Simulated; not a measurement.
**Calculated with an electronic-structure code: TiHgO$_{3}$, settings compared**

Input:

```yaml
crystal:
  lattice:
    - [2.722124, 4.714857, 0.0]
    - [-2.722124, 4.714857, 0.0]
    - [-2.722124, 1.571615, 4.590445]
  atoms:
    - { symbol: O, position: [0.665, 0.085, 0.75] }
    - { symbol: O, position: [0.25, 0.915, 0.75] }
    - { symbol: O, position: [0.835, 0.5, 0.75] }
    - { symbol: O, position: [0.75, 0.085, 0.25] }
    - { symbol: O, position: [0.335, 0.915, 0.25] }
    - { symbol: O, position: [0.165, 0.5, 0.25] }
    - { symbol: Ti, position: [0.0, 0.0, 0.0] }
    - { symbol: Ti, position: [0.5, 0.0, 0.5] }
    - { symbol: Hg, position: [0.25, 0.5, 0.75] }
    - { symbol: Hg, position: [0.75, 0.5, 0.25] }
  symmetry: { tolerance: 0.0003 }
kpoints:
  mp_grid: { grid: [5, 5, 5], shift: [0, 0, 0] }
magnetization:
  spin_polarized: false
scf:
  occupations: { method: fermi_dirac }
hamiltonian:
  pseudopotentials: { kind: paw }
  xc: pbe
basis:
  ecutwfc: 420
output:
  forces: true
  stress: true
  eigenvalues: true
```

Run with:

```bash
dft run input.yaml --threads 1 --pin off --max-ram 2560MiB --backend cpu --events-out ev --progress --plain --runs-dir out
```

Origin of the cell: a database entry, scaled a little.

The smearing width isn't typed, so it takes its default of 0.1 eV.

Output of this run (shortened):

```
Warning: crystal.lattice misses the space group found at crystal.symmetry.tolerance 3.0e-4 in a digit that the deck types, which is why this is a warning: making the lattice exact moves one o […]
Pseudopotentials: kind: paw
Pseudopotential: O, paw, valence charge 6, recommended cutoff 420 eV (normal), O.paw
Pseudopotential: Ti, paw, valence charge 12, recommended cutoff 420 eV (normal), Ti.paw
Pseudopotential: Hg, paw, valence charge 20, recommended cutoff 420 eV (normal), Hg.paw
Functional definition: PBE
  exchange = pbe_x(kappa = kappa, mu = beta*pi^2/3)
  correlation = pbe_c(beta = beta)
Crystal: 10 atoms, lattice volume = 117.831 Å³
Basis set: ecut = 420 eV, 2295 PW (Γ), exchange–correlation on 80×80×80 points (8 copies of the dense FFT grid, shifted against one another)
Bands: 60, of which v1, the nominal top of the filled ones, is band 50 counted from 1 (49 counted from 0)
Symmetry: 12 space group operations
[… 8 lines left out …]
Initial density: superposition of atomic densities (neutral atoms: chi_scale 0, normalization atom), corrected by the library's trained network
Functional: x = pbe(κ = 0.804, μ = 0.219515), c = pbe(β = 0.066725)
SCF iter   1: F=—  HF=-36034.403673 eV  Δρ=1.33e-3  dr2=8.80e-4
SCF iter   2: F=—  HF=-36034.406023 eV  Δρ=7.45e-4  dr2=2.63e-4
SCF iter   3: F=—  HF=-36034.406550 eV  Δρ=1.19e-4  dr2=1.09e-5
SCF iter   4: F=—  HF=-36034.406547 eV  Δρ=3.98e-5  dr2=1.63e-6
SCF iter   5: F=—  HF=-36034.406548 eV  Δρ=1.09e-5  dr2=1.30e-7
SCF iter   6: F=-36034.406548 eV  HF=-36034.406548 eV  Δρ=2.16e-6  dr2=4.50e-9
SCF 1 converged in 6 iterations: F = -36034.406548 eV  dr2 = 4.50e-9
SCF converged after 6 iterations
Free energy (F): -36034.406548 eV
Harris-Foulkes:  -36034.406548 eV  (|F-HF|=1.80e-9)
Internal energy: -36034.406409 eV  (E = F + TS)
E sigma→0 (E₀):  -36034.406479 eV
Entropy (-TS):   -0.000139 eV (-0.014 meV/atom)
Fermi energy:    11.945049 eV
--- Per-component energies (eV) ---
  E_band       = -1086.537097
  E_kinetic    = 2791.902901
  E_local      = -8157.280133  (includes V_loc(G=0)·N_el)
  E_nonlocal   = 444.347544
  E_hartree    = 3294.983826
  E_xc         = -1076.223926
  E_vxc        = -1330.581932  (∫ρ·V_xc dr)
  E_paw        = -22925.275845  (= ΣΔE_a)
  E_vpaw       = -1424.911130  (= ΣTr[D̂ρ^β])
  E_aug_tail   = 0.016668  (compensation charges beyond the density's cutoff)
  E_ewald      = -10406.877445
  E_smearing   = -0.000139  (= −TS)
  Σ components = -36034.406548   (vs F -36034.406548, Δ=0.00e0)
--- Forces (eV/Å), atoms counted from 1 ---
  atom   1  O      0.066483    -0.000000     0.000000
  atom   2  O     -0.033242     0.057576     0.000000
  atom   3  O     -0.033242    -0.057576    -0.000000
[… 2 lines left out …]
  atom   6  O      0.033242     0.057576     0.000000
  atom   7  Ti     0.000000     0.000000     0.000000
  atom   8  Ti    -0.000000     0.000000     0.000000
  atom   9  Hg    -0.000000     0.000000    -0.000000
  atom  10  Hg     0.000000    -0.000000     0.000000
  max |Σ_I F_I| component: 2.08e-17 eV/Å
--- Stress (GPa, compression-positive) ---
       -0.903477       0.000000      -0.000000
        0.000000      -0.903477      -0.000000
       -0.000000      -0.000000      -0.010255
  P = ⅓ Tr σ = -0.6057 GPa (-6.057 kbar)
```

The same input was run again with these changes:

1. `hamiltonian.dispersion` default → d3bjatm; `scf.lower_state_search` default → light
2. `hamiltonian.xc` pbe → revpbe; `basis.ecutwfc` 420 → "700 eV"
3. `hamiltonian.xc` pbe → lda; `kpoints.mp_grid.grid` [5, 5, 5] → [3, 3, 3]
4. `hamiltonian.xc` pbe → pbesol; `hamiltonian.dispersion` default → d4; `scf.lower_state_search` default → "off"

```tsv
run	end	SCF iterations	P (GPa)	max force component (eV/Å)	moment (μB)	ΔE(σ→0) (meV/atom)
base	converged	6	-0.61	0.066	–	0
1	converged	6	-3.66	0.064	–	–
2	converged	6	2.83	0.083	–	–
3	converged	7	-13.21	0.074	–	–
4	converged	6	-9.65	0.002	–	–
```

Energies are compared only where functional, datasets, charge and starting cell are the same.

Not properties of the system: run 3 (too coarse or loose: `kpoints.mp_grid.grid` = [3, 3, 3]).

Caveats of the base run: no spin-orbit coupling, though heavy elements are present.

Run 2: forces of this functional can be a tenth off on datasets made under PBE.

The base run took 6.5 s of wall time on 1 CPU thread(s) of a shared host, from the program's own first density.
